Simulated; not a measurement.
A run. Input:

Input:
```yaml
crystal:
  lattice:
    - [0.0, 1.7391618069, 1.7391618069]
    - [1.7391618069, 0.0, 1.7391618069]
    - [1.7391618069, 1.7391618069, 0.0]
  atoms:
    - { symbol: Ni, position: [0.0, 0.0, 0.0], spin: 0.66 }
kpoints:
  mp_grid: { grid: [20, 20, 20] }
  band_path:
    path:
      - [[0.0, 0.0, 0.0], [0.5, 0.0, 0.5], [0.625, 0.25, 0.625]]  # Γ-X-U
      - [[0.375, 0.375, 0.75], [0.0, 0.0, 0.0], [0.5, 0.5, 0.5], [0.5, 0.25, 0.75], [0.5, 0.0, 0.5]]  # K-Γ-L-W-X
    npoints: 18
basis: { xc_grid: 2 }
hamiltonian:
  xc: pbe
  dispersion: d3bj
  pseudopotentials: { kind: paw }
magnetization: { spin_polarized: true }
scf:
  n_extra_bands: 9
  convergence: { dr2_threshold: 0.0000000001 }
  occupations: { method: gaussian, width: 0.1 }
checkpoint: { write: metal.run }
output:
  forces: true
  stress: true
  eigenvalues: true
  cutoff_correction: 700 eV
  dos:
    e_range: [-15.0, 12.0]
    de: 0.05
    nscf_kmesh: { grid: [31, 31, 31] }
    projected: { site_lists: { cell: [Ni] } }
```

Output (shortened):

```
Pseudopotential: Ni, paw, valence charge 18
Functional definition: PBE
Crystal: 1 atoms, lattice volume = 10.521 Å³
Basis set: ecut = 420 eV, 181 PW (Γ), exchange–correlation on 36×36×36 points (8 copies of the dense FFT grid, shifted against one another)
Bands: 18, of which v1, the nominal top of the filled ones, is band 9 counted from 1 (8 counted from 0)
Symmetry: 48 space group operations
Space group: Fm-3m (ITA 225), of the structure as read, at distance tolerance 2.2e-5 Å
k-points: 256 of 8000
Starting moments: Σ|m| = 0.66 μB on 1 of 1 site
SCF iter   1: F=—  HF=-5839.496542 eV  |F-HF|=—  |Δ(HF+E_count)|=         —  Δρ=1.13e-1 (↑1.35e-2 ↓1.13e-1)  dr2=8.59e-1  dr2_m=2.92e-1  M=0.856 μB ∫|m|=0.917 μB  β_m=0.30  ethr=3.10e-3  ⟨swp⟩=5.2  Hψ=45005  notcnv=0  defer=264
Mixer restart at iter 1: flushing history
preconditioner: auto → none
SCF iter   2: F=—  HF=-5839.304467 eV  |F-HF|=—  |Δ(HF+E_count)|=   1.92e-1  Δρ=6.08e-2 (↑6.08e-2 ↓3.45e-2)  dr2=4.43e-1  dr2_m=2.12e-2  M=0.700 μB ∫|m|=0.762 μB  β_m=0.26  ethr=3.10e-3  ⟨swp⟩=2.5  Hψ=17342  notcnv=0  defer=1706
SCF iter   3: F=—  HF=-5839.507316 eV  |F-HF|=—  |Δ(HF+E_count)|=   2.03e-1  Δρ=2.52e-2 (↑2.52e-2 ↓1.10e-2)  dr2=2.24e-2  dr2_m=2.06e-2  M=0.707 μB ∫|m|=0.775 μB  β_m=0.45  ethr=2.46e-3  ⟨swp⟩=2.0  Hψ=13534  notcnv=0  defer=1662
SCF iter   4: F=—  HF=-5840.025989 eV  |F-HF|=—  |Δ(HF+E_count)|=   5.19e-1  Δρ=1.54e-2 (↑1.54e-2 ↓1.47e-2)  dr2=5.23e-2  dr2_m=6.06e-4  M=0.664 μB ∫|m|=0.741 μB  β_m=0.40  ethr=1.25e-4  ⟨swp⟩=2.4  Hψ=16652  notcnv=0  defer=1710
SCF iter   5: F=—  HF=-5840.171805 eV  |F-HF|=—  |Δ(HF+E_count)|=   1.46e-1  Δρ=4.22e-3 (↑4.22e-3 ↓2.57e-3)  dr2=3.62e-4  dr2_m=9.09e-4  M=0.651 μB ∫|m|=0.735 μB  β_m=0.55  ethr=1.25e-4  ⟨swp⟩=2.5  Hψ=17846  notcnv=0  defer=1580
SCF iter   6: F=—  HF=-5840.195760 eV  |F-HF|=—  |Δ(HF+E_count)|=   2.40e-2  Δρ=5.62e-3 (↑2.07e-3 ↓5.62e-3)  dr2=9.52e-4  dr2_m=1.37e-3  M=0.636 μB ∫|m|=0.723 μB  β_m=0.47  ethr=2.01e-6  ⟨swp⟩=2.3  Hψ=13764  notcnv=0  defer=1592
SCF iter   7: F=—  HF=-5840.196341 eV  |F-HF|=—  |Δ(HF+E_count)|=   5.81e-4  Δρ=2.01e-3 (↑8.74e-4 ↓2.01e-3)  dr2=8.78e-5  dr2_m=1.96e-4  M=0.634 μB ∫|m|=0.722 μB  β_m=0.58  ethr=2.01e-6  ⟨swp⟩=1.9  Hψ=10605  notcnv=0  defer=1603
SCF iter   8: F=—  HF=-5840.196379 eV  |F-HF|=—  |Δ(HF+E_count)|=   3.84e-5  Δρ=1.87e-4 (↑3.06e-5 ↓1.87e-4)  dr2=1.84e-6  dr2_m=9.67e-7  M=0.633 μB ∫|m|=0.721 μB  β_m=0.79  ethr=4.88e-7  ⟨swp⟩=1.7  Hψ=10291  notcnv=0  defer=1614
SCF iter  13: F=-5840.196385 eV  HF=-5840.196385 eV  |F-HF|=0.00e0  |Δ(HF+E_count)|=  9.09e-13  Δρ=3.50e-8 (↑3.50e-8 ↓1.52e-8)  dr2=1.65e-13  dr2_m=1.23e-14  M=0.633 μB ∫|m|=0.721 μB  ethr=1.00e-12  ⟨swp⟩=5.8  Hψ=35874  notcnv=0
SCF 1 converged in 13 iterations: F = -5840.196385 eV  dr2 = 1.65e-13
NSCF: frozen V_eff on 110 k-points
NSCF: frozen V_eff on 816 k-points
SCF converged after 13 iterations
Magnetization: 0.6331 μB (9.3165 up, 8.6835 down)
Absolute magnetization: 0.7216 μB (∫|ρ↑−ρ↓|, with the PAW one-centre terms)
Spin contamination: 0.0066 ħ² per cell (⟨S²⟩ above its minimum at these occupations)
Per-site moments (μB) at R_I (Å): [(0.6708492803754267, 1.0145628134727023)]
Free energy (F): -5840.196385 eV
Harris-Foulkes:  -5840.196385 eV  (|F-HF|=0.00e0)
Internal energy: -5840.188161 eV  (E = F + TS)
E sigma→0 (E₀):  -5840.192273 eV
Entropy (-TS):   -0.008223 eV (-8.223 meV/atom)
Estimated correction to a cutoff of 700 eV: -0.002637 eV
Fermi energy:    18.969360 eV
--- Per-component energies (eV) ---
  E_band       = -271.665987
  E_kinetic    = 282.779001
  E_local      = -3381.323539  (includes V_loc(G=0)·N_el)
  E_nonlocal   = 635.165515
  E_hartree    = 1412.934899
  E_xc         = -85.156528
  E_vxc        = -109.834400  (∫ρ·V_xc dr)
  E_paw        = -1629.264839  (= ΣΔE_a)
  E_vpaw       = -524.322949  (= ΣTr[D̂ρ^β])
  E_aug_tail   = 0.000557  (compensation charges beyond the density's cutoff)
  E_ewald      = -3074.844124
  E_disp       = -0.479102  (pairwise vdW)
  E_smearing   = -0.008223  (= −TS)
  E_closure    = 0.000000  (closes the sum)
  Σ components = -5840.196385   (vs F -5840.196385, Δ=0.00e0)
  [band-id]    e_kinetic+e_local+e_nonlocal+2·e_hartree+e_vxc+e_vpaw+e_augmentation_tail = -271.666017   (vs E_band -271.665987, Δ=-3.07e-5)
--- Forces (eV/Å), atoms counted from 1 ---
  atom   1  Ni     0.00000000     0.00000000     0.00000000
  max |Σ_I F_I| component: 0.0 eV/Å
--- Stress (GPa, compression-positive) ---
       -0.004911       0.000000       0.000000
        0.000000      -0.004911       0.000000
        0.000000       0.000000      -0.004911
  P = ⅓ Tr σ = -0.0049 GPa (-0.049 kbar)
--- Band table (eV; the first three rows and the last of 512) ---
  k-point 0 ↑: bands = ["-84.7748", "-45.0159", "-45.0159", "-45.0159", "9.6002", "16.4104", "16.4104", "16.4104", "17.6586", "17.6586", "42.7253", "46.9566", "46.9566", "46.9566", "49.5390", "49.5390", "49.5390", "52.8217"]
  k-point 1 ↑: bands = ["-84.7739", "-45.0220", "-45.0168", "-45.0168", "9.7007", "16.3832", "16.4339", "16.4339", "17.6484", "17.6484", "42.4504", "45.5303", "46.6877", "46.6877", "49.9178", "49.9178", "50.4816", "53.6254"]
  k-point 2 ↑: bands = ["-84.7711", "-45.0398", "-45.0193", "-45.0193", "9.9988", "16.3077", "16.4973", "16.4973", "17.6244", "17.6244", "41.1018", "44.1741", "46.1479", "46.1479", "50.7244", "50.7244", "50.8750", "56.0925"]
  k-point 255 ↓: bands = ["-83.8763", "-44.3578", "-44.3578", "-44.2863", "15.3642", "16.3371", "16.3371", "18.1555", "19.3845", "27.0079", "27.0079", "29.2667", "30.4702", "49.6290", "49.6290", "52.2548", "57.2475", "68.9047"]
```

Cost: very roughly 24 core-seconds on shared cores.

The PBE+D3(BJ) relaxation kept the symmetry of its start. Spin order of the final state: ferromagnetic, chosen from 3 collinear starts compared on coarse meshes (ties went to the first, and starts can fall back to one state), not a proven ground state. Textbook magnetic order: ferromagnetic. The pairwise dispersion correction was not fitted to metals.

Potentials: the later of the program's two PAW sets.

The program is a plane-wave DFT code.
